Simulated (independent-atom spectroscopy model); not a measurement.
Calculated: angle-resolved photoelectron peak ratio of a uniform film on a substrate, with effective attenuation lengths from TPP-2M inelastic mean free paths (nominal band gaps) corrected for elastic scattering by the single-scattering albedo, Dirac-Hartree-Slater cross sections, magic-angle geometry in the dipole approximation. Angles are from the surface normal. Film NbN (8.46 g/cm³) on Si (2.33 g/cm³), photon energy 5414.7 eV, peaks Nb 2p3/2 (film) and Si 1s (substrate).

Attenuation lengths: 3.43 nm for the film peak in the film, 3.95 nm for the substrate peak in the film and 6.42 nm in the substrate.

Question: The model is R = R∞·[1 − exp(−d/(L_f cos θ))]/exp(−d/(L_s cos θ)), with L_f and L_s the lengths of the film and substrate peaks in the film, and R∞ = 1.503 the ratio of the two bulk signals. How thick is the film?

| emission angle (°) | film/substrate ratio |
| --- | --- |
| 0 | 9.69 |
| 10 | 10.0 |
| 20 | 11.2 |
| 30 | 13.6 |
| 40 | 18.7 |
| 45 | 23.5 |
| 50 | 31.4 |
| 55 | 45.9 |

Answer: d = 7.8 nm. At normal emission 1 − exp(−d/L_f) = 0.897 and exp(−d/L_s) = 0.139, which gives R ≈ 9.69.
